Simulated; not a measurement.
# Structure relaxation, NbN

The start is a generated cell, NbN placed in the MnP structure type. Cell shape, volume and atoms are optimised at zero target pressure with PBEsol (plane waves to 420 eV, PAW, scalar-relativistic). The first steps use a coarse 5×7×4 k-mesh.

Input geometry:
```yaml
crystal:
  lattice:
    - [5.28880, 0.00000, 0.00000]
    - [0.00000, 3.20884, 0.00000]
    - [0.00000, 0.00000, 5.95635]
  atoms:
    - { symbol: Nb, position: [0.50560, 0.25000, 0.69520] }
    - { symbol: Nb, position: [0.00560, 0.25000, 0.80480] }
    - { symbol: Nb, position: [0.49440, 0.75000, 0.30480] }
    - { symbol: Nb, position: [0.99440, 0.75000, 0.19520] }
    - { symbol: N, position: [0.68790, 0.25000, 0.06960] }
    - { symbol: N, position: [0.18790, 0.25000, 0.43040] }
    - { symbol: N, position: [0.31210, 0.75000, 0.93040] }
    - { symbol: N, position: [0.81210, 0.75000, 0.56960] }
```

```yaml
initial_pressure: "-30 GPa (negative: the cell is under tension)"
outcome: The space group goes from Pnma (No. 62) to P6₃/mmc (No. 194); the end is NiAs type, with 4 atoms in the primitive cell
energy_released: 0.65 eV/atom
Shortest distances (start → end): "The closest pairs of elements (up to four, under 3.6 Å), start → end: N–Nb 2.30 → 2.22 Å; N–N 2.69 → 2.90 Å; Nb–Nb 2.72 → 2.90 Å"
band_gap_at_the_end: no gap (metallic)
optimiser_moves: 17
```

Final structure:

```cif
data_N2Nb2
_chemical_formula_sum 'Nb2 N2'
_space_group_name_H-M_alt 'P63/mmc'
_space_group_IT_number 194
_space_group_name_Hall '-P 6c 2c'
_cell_length_a 2.90488
_cell_length_b 2.90488
_cell_length_c 5.81635
_cell_angle_alpha 90.000
_cell_angle_beta 90.000
_cell_angle_gamma 120.000
loop_
_atom_site_label
_atom_site_type_symbol
_atom_site_symmetry_multiplicity
_atom_site_Wyckoff_symbol
_atom_site_fract_x
_atom_site_fract_y
_atom_site_fract_z
_atom_site_occupancy
Nb1 Nb 2 a 0.00000 0.00000 0.00000 1
N1 N 2 d 0.66667 0.33333 0.25000 1
```

Final values are on a 18×18×8 k-mesh of the relaxed cell. No spin polarisation in the result.

The run could not lose the symmetry of its start.

The first start was generated by placing the elements on the sites of a structure type. A measured structure of NbN has the same space group, P6₃/mmc (No. 194); the sites were not compared with it. Another known form has space group No. 225.
